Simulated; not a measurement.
K (bcc, W type)

```yaml
crystal:
  lattice:
    - [-2.67207, 2.67207, 2.67207]
    - [2.67207, -2.67207, 2.67207]
    - [2.67207, 2.67207, -2.67207]
  atoms:
    - { symbol: K, position: [0.00000, 0.00000, 0.00000] }
```

The cubic crystal is stretched along [111] and shrunk across it; the ratio is the stretch along the axis over the stretch across it, 1 for the crystal above. The volume and the fractional atomic positions are held.

Calculation: r2SCAN (plane waves to 500 eV, PAW, scalar-relativistic). Energies are extrapolated to zero smearing. Meshes differ from point to point; differences under 0.01 eV/atom mean nothing. k meshes: 11×11×11, 12×12×12, 13×13×13. K was relaxed with its symmetry unable to fall.

Q: Write the structure that the purely geometric deformation gives at the ratio 2, at the volume of the starting cell, in its own conventional setting.

A: K is taken in the cubic space group Pm-3m (No. 221), the simple cubic structure, Pearson symbol cP1. Lattice parameters: a = b = c = 4.2417 Å, α = β = γ = 90.00°. K on 1a is surrounded by 6 K at 4.242 Å (octahedral). (Neighbours: up to the widest gap in distance over summed covalent radii, below 1.35, at either atom.)

Q: Is the higher-symmetry structure at ratio 2 a minimum or a maximum along the path?

A: A maximum. Symmetry makes the energy stationary there.

Q: How far does the structure at ratio 2 lie above (+) or below (−) the one at ratio 1?

A: 0.11 eV/atom.

(Under strain, the slope of the energy per volume gives the stress and its curvature an elastic modulus.)
